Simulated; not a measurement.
TiSeS:
```
CELL_PARAMETERS angstrom
      3.48020     0.00000     0.00000
     -1.74010     3.01394     0.00000
      0.00000     0.00000     6.71073
ATOMIC_POSITIONS crystal
  Ti 0.33333 0.66667 0.98581
  Se 0.66667 0.33333 0.22743
  S  0.00000 0.00000 0.78676
```

Relaxed with PBE. Special points in fractions of this cell's reciprocal vectors: Γ (0.000, 0.000, 0.000); M (0.500, 0.000, 0.000); K (0.333, 0.333, 0.000); A (0.000, 0.000, 0.500); L (0.500, 0.000, 0.500); H (0.333, 0.333, 0.500).

Question: List the band energies nearest the Fermi level at these points for DFT-PBE with PAW potentials.

Answer: In eV from the Fermi level; about four levels below and three above (degenerate sets whole), none deeper than 8.9 eV; points with the same levels are listed once.

| k | below | above |
|---|---|---|
| Γ | -4.88 -2.74 -2.74 -0.95 | 0.33 0.33 0.40 0.40 |
| M | -2.87 -2.74 -2.19 -1.20 | 0.08 1.34 1.70 |
| K | -3.93 -2.66 -2.56 -2.37 | 1.05 1.39 1.58 |
| A | -4.35 -2.73 -2.73 -2.04 | 0.30 0.30 0.40 0.40 |
| L | -2.77 -1.77 -1.14 -0.03 | 1.34 1.68 3.34 |
| H | -4.02 -2.82 -2.37 -2.28 | 1.04 1.30 1.42 |

Space group P3m1. The workflow started from a Materials Project entry (that database holds measured and hypothetical structures alike); the Crystallography Open Database copy checked does not list it. Whether it is the stable phase at ambient conditions was not checked. Symmetry was held in the PBE relaxation; its stability against distortions is not shown here. No spin polarisation was allowed. A crystal of weakly bound layers computed without a dispersion correction: the cell and the soft elastic constants depend strongly on that. Spin–orbit coupling is left out wherever it is not named.

Potentials: the earlier of the program's two PAW sets.
